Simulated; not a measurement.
CaSe:
Space group Fm-3m (No. 225); a = b = c = 5.791 Å, α = β = γ = 90.00°

```csv
atom,site,symmetry,x,y,z
Ca,4a,m-3m,0.0000,0.0000,0.0000
Se,4b,m-3m,0.5000,0.5000,0.5000
```
(The calculation used a cell of 2 atoms; values per cell refer to that cell.)

Relaxed with LDA.

**Question.** Decompose the optical modes at the zone centre into irreducible representations, and say which are infrared and Raman allowed.

**Answer.** Point group m-3m: Γ_opt = T1u. Infrared: T1u. Raman: none.

**Question.** Assign frequencies (DFPT, DFT-LDA with PAW potentials; without the LO–TO term).

**Answer.** T1u 192 cm⁻¹.

The cell was relaxed with LDA under the symmetry of its start; phonons on a q-mesh show no instability.

Potentials: the later of the program's two PAW sets.
